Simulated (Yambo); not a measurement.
Yambo run on a free-standing InSe monolayer (symmetry P-6m2, slab cell 19.6 Å high). The wavefunctions come from this Quantum ESPRESSO step (PBE, PseudoDojo stringent norm-conserving files, scalar-relativistic):

```
&CONTROL
  calculation = 'nscf'
  pseudo_dir = './pseudo'
  outdir = './out'
/
&SYSTEM
  ibrav = 0
  nat = 4
  ntyp = 2
  ecutwfc = 104.0
  ecutrho = 416.0
  occupations = 'fixed'
  force_symmorphic = .true.
  nbnd = 209
  assume_isolated = '2D'
/
&ELECTRONS
  conv_thr = 4e-09
  diago_full_acc = .true.
  diago_thr_init = 1e-08
/
ATOMIC_SPECIES
Se 78.9710 Se.upf
In 114.8180 In.upf
CELL_PARAMETERS angstrom
  4.004074936832   0.000000000000   0.000000000000
 -2.002037468416   3.467630613953   0.000000000000
  0.000000000000   0.000000000000  19.600000000000
ATOMIC_POSITIONS crystal
Se   0.000000000000   0.000000000000  -0.135975191000
Se   0.000000000000   0.000000000000   0.135975191000
In   0.333333333333   0.666666666667  -0.070765977900
In   0.333333333333   0.666666666667   0.070765977900
K_POINTS automatic
6 6 1 0 0 0
```

Yambo input:

```
rim_cut
gw0
dyson
el_el_corr
HF_and_locXC
ppa
em1d
rim_w
RandQpts= 1000000
RandGvec= 2 Ry
CUTGeo= "slab z"
EXXRLvcs= 104 Ry
VXCRLvcs= 416 Ry
Chimod= "HARTREE"
% BndsRnXp
 27 | 208 |
%
NGsBlkXp= 8 Ry
% LongDrXp
 1.0 | 1.0 | 0.0 |
%
RandGvecW= 873 mRy
PPAPntXp= 27.2114 eV
% GbndRnge
 1 | 208 |
%
GTermKind= "BG"
DysSolver= "n"
ExtendOut
% QPkrange
 1 | 1 | 45 | 46 |
 2 | 2 | 45 | 46 |
 4 | 4 | 45 | 46 |
 7 | 7 | 45 | 46 |
%
```

k points by index: 1 = Γ, 2 = (0, 0.167), 4 = M, 7 = K.

The o-*.qp file then holds:

```
#    K-point    Band    Eo [eV]    E [eV]    E-Eo [eV]    Vxc [eV]    Vnlxc [eV]    Sc|Eo [eV]    Sc|E [eV]    dSc/dw|Eo [eV]    Re(Z)    Im(Z)
#
    1    45    -0.072396    -0.795418    -0.723022    -12.52779    -14.54406    1.084707    1.293253    -7.846608    0.776174    -0.002528
    1    46    1.678971    2.330915    0.651944    -12.30301    -9.027749    -2.450279    -2.623314    -7.220029    0.790299    -0.002474
    2    45    0.000000    -0.706900    -0.706900    -12.79107    -14.78149    1.079603    1.283518    -7.847355    0.776157    -0.002506
    2    46    2.623984    3.415075    0.791092    -13.27926    -9.621455    -2.647716    -2.866711    -7.530720    0.783231    -0.002508
    4    45    -0.950500    -1.723791    -0.773291    -12.02806    -14.19176    1.165396    1.390410    -7.915889    0.774643    -0.002562
    4    46    2.334858    2.773394    0.438536    -10.57026    -7.223087    -2.792921    -2.908633    -7.176416    0.791302    -0.002470
    7    45    -1.094879    -1.859624    -0.764745    -12.00390    -14.09606    1.107405    1.327409    -7.826070    0.776628    -0.002603
    7    46    2.573123    2.944001    0.370877    -9.721585    -6.362531    -2.891417    -2.988176    -7.094891    0.793182    -0.002469
```
(The two width columns are left out.) Convergence of these settings isn't established.

Spin-orbit coupling is not included.

Geometry relaxed with PBEsol.
